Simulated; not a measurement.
A starting guess for ZrGeO3:

```xyz
5
Lattice="4.0558 0.0000 0.0000 0.0000 4.0558 0.0000 0.0000 0.0000 4.4807" Properties=species:S:1:pos:R:3 pbc="T T T"
Zr     2.0279     2.0279     2.6101
Ge     0.0000     0.0000     0.5538
O      0.0000     2.0279     2.2142
O      2.0279     0.0000     2.2142
O      2.0279     2.0279     4.4618
```

### Question
What pressure and largest force component does r²SCAN in a plane-wave PAW code find here?

### Answer
-3.3 GPa and 2.75 eV/Å.

### Question
Cell and atoms are relaxed under the start's symmetry. What changes?

### Answer
The volume shrinks by 4.8 % and the energy changes by -197 meV/atom; space group P4mm. Structure at the end of this first relaxation, on a 6×6×6 k-mesh:
```xyz
5
Lattice="4.0089 0.0000 0.0000 0.0000 4.0089 0.0000 0.0000 0.0000 4.3664" Properties=species:S:1:pos:R:3 pbc="T T T"
Zr     2.0045     2.0045     2.5273
Ge     0.0000     0.0000     0.8718
O      0.0000     2.0045     1.9623
O      2.0045     0.0000     1.9623
O      2.0045     2.0045     4.4229
```

The start of the workflow was typed in or built on a structure type; neither database checked (COD, Materials Project) lists it. Its standing as an ambient phase is unchecked. The r²SCAN relaxation kept the symmetry of its start; its stability against distortions is not shown here. No spin polarisation was allowed.

Potentials: the later of the program's two PAW sets.
